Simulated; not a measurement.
TaSi$_{2}$ in space group P6_422 (No. 181; Ta on 3c, Si on 6i) at seven volumes, plane-wave PAW PBEsol, shape and atoms relaxed at each. One row is withheld.

```csv
V (Å³/atom),P (GPa)
13.019,22.55
13.448,13.81
13.877,?
14.307,0.00
14.736,-5.43
15.165,-10.05
15.594,-13.97
```

Task: Fit the shown pressures and predict the withheld one.

Result: P = (3/2)B₀(x^(7/2) − x^(5/2))[1 + (3/4)(B′ − 4)(x − 1)] with x = (V₀/V)^(2/3). Least squares on the six rows gives V₀ = 14.306 Å³/atom, B₀ = 195 GPa, B′ = 4.30. At V = 13.877, x = 1.0205 and P = 6.34 GPa. The run itself gave 6.36 GPa.

The workflow started from a Materials Project entry (that database holds measured and hypothetical structures alike); the Crystallography Open Database files this formula in space group No. 181, but the cells were not matched. Whether it is the stable phase at ambient conditions was not checked. The cell was relaxed with PBEsol under the symmetry of its start; of distortions, only those at the zone centre were tested. No spin polarisation was allowed. Spin–orbit coupling is left out wherever it is not named.

Potentials: the earlier of the program's two PAW sets. The files were generated under PBE; for other functionals the program regenerates the frozen cores, and for LDA and PBEsol the local potential too.
